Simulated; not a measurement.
Candidates compared on computed values. A metal film that reacts with Ge consumes substrate; on a shallow junction the depth consumed per thickness of contact matters as much as the driving force.

The yardstick is NiGe. 10 nm of metal is deposited and fully reacted. All products have no gap at this level.

Computed with a plane-wave PAW program. volume per atom: r²SCAN, relaxed cell; metal volume, Ge volume: r²SCAN, the element in its room-temperature structure; ΔH_f: r²SCAN, 0 K, against the elements in the same set-up, no fitted corrections.

Runs started from generated or typed cells of the structure named: PtGe; NiGe. Whether these are the forms stable at ambient conditions was not checked: MoGe2 (Pnma, oP12); TaGe2 (P6₂22, hP9); V5Ge3 (P6₃/mcm, hP16); Ti5Ge3 (P6₃/mcm, hP16). No claim is made that these are known or stable phases: YGe (Cmcm, oS8). Over 15 meV/atom above the lowest phase of their formula at hand: V5Ge3 (P6₃/mcm, hP16) (39 meV/atom, r²SCAN). Magnetic states: V5Ge3 (P6₃/mcm, hP16) ferrimagnetic, the lowest of the collinear orders tried. Functionals of the SCAN family are commonly reported to give itinerant 3d magnets too large moments and volumes. Run without magnetic moments: all products but V5Ge3. Spin–orbit coupling is left out unless named. No other phase of the formula is at hand at the same level beside Ti5Ge3 (P6₃/mcm, hP16), TaGe2 (P6₂22, hP9). ΔH_f counts from the lowest computed solid of each element: Ge (Fd-3m), Mo (Im-3m), Ni (Fm-3m, ferromagnetic), Pt (Fm-3m), Ta (Im-3m), Ti (P6/mmm), V (Im-3m), Y (P6_3/mmc).

```
crystal                 Ge atoms per metal atom  V (Å³/atom)  V of the metal (Å³/atom)  V of Ge (Å³/atom)  ΔH_f (eV/atom)
----------------------  -----------------------  -----------  ------------------------  -----------------  --------------
MoGe2 (Pnma, oP12)                        2.000        15.70                     15.63              22.83          −0.147
PtGe (Pnma)                               1.000        16.41                     15.29              22.83          −0.475
TaGe2 (P6₂22, hP9)                        2.000        16.04                     18.05              22.83          −0.199
YGe (Cmcm, oS8)                           1.000        22.73                     33.49              22.83          −0.999
V5Ge3 (P6₃/mcm, hP16)                     0.600        14.09                     13.26              22.83          −0.374
Ti5Ge3 (P6₃/mcm, hP16)                    0.600        16.02                     17.31              22.83          −0.751
NiGe (Pnma), reference                    1.000        13.30                     10.52              22.83          −0.265
```

The figures follow from the printed values by these rules: Ge consumed = metal thickness × y × V(Ge)/V(metal); product = metal thickness × (1 + y) × V/V(metal); ratio = consumed/product; volume change = product/(metal + consumed) − 1.

### Question
From the table, find Ge consumed, product thickness, Ge consumed per nm of product and volume change for Ti5Ge3 (P6₃/mcm, hP16).

### Answer

Ge consumed: 10 × 0.600 × 22.83/17.31 = 7.91 nm; product thickness: 10 × (1 + 0.600) × 16.02/17.31 = 14.81 nm; Ge consumed per nm of product: 7.91/14.81 = 0.53; volume change: 100 × (14.81/(10 + 7.91) − 1) = −17 %.

### Question
Rank all rows by Ge consumed per nm of product, lowest first.

### Answer
The same steps for every row:

| crystal | Ge consumed (nm) | product thickness (nm) | consumed per nm of product | volume change (%) |
|---|---|---|---|---|
| MoGe2 (Pnma, oP12) | 29.21 | 30.13 | 0.97 | −23 |
| PtGe (Pnma) | 14.93 | 21.47 | 0.70 | −14 |
| TaGe2 (P6₂22, hP9) | 25.30 | 26.66 | 0.95 | −24 |
| YGe (Cmcm, oS8) | 6.82 | 13.57 | 0.50 | −19 |
| V5Ge3 (P6₃/mcm, hP16) | 10.33 | 17.00 | 0.61 | −16 |
| Ti5Ge3 (P6₃/mcm, hP16) | 7.91 | 14.81 | 0.53 | −17 |
| NiGe (Pnma), reference | 21.70 | 25.29 | 0.86 | −20 |

By Ge consumed per nm of product (lowest first): YGe (Cmcm, oS8) (0.50 ± 0.016), Ti5Ge3 (P6₃/mcm, hP16) (0.53 ± 0.017), V5Ge3 (P6₃/mcm, hP16) (0.61 ± 0.019), PtGe (0.70 ± 0.022), NiGe (0.86 ± 0.027), TaGe2 (P6₂22, hP9) (0.95 ± 0.030) ≈ MoGe2 (Pnma, oP12) (0.97 ± 0.031). The ± follows from allowances picked for this note (volume per atom 1 %, metal volume 1 %, 3 % for the model), carried to first order and added in quadrature; ≈ joins neighbours closer than their two ± added in quadrature. 4 of the 6 others clearly beat the reference on this figure.

Which phase forms first is kinetic; barrier heights, resistivities and agglomeration are not treated. Phases over 50 meV/atom above the lowest one at hand were not drawn (by r²SCAN where it compared them, else by the largest value; a layered or molecular lowest phase counts only with a dispersion term); other phases could lie lower still. The rows are a sample and no shortlist: familiar crystals first, some related and some not, whatever their agreement with measurement; tables with many equal figures were not kept. Limits of the draw: ΔH_f under −0.03 eV/atom; for ΔH_f, runs without a dispersion term, no Mn, and elements whose lowest cell is their usual one, save Ti, where r²SCAN puts P6/mmm below the usual hcp form. As a rule kept out of such tables: 4f compounds, open-shell compounds run without a Hubbard term, cells found unstable in the tests at hand, cells close to a higher symmetry, and runs set to a pressure or over 12 % in volume from the crystal's fullest run.
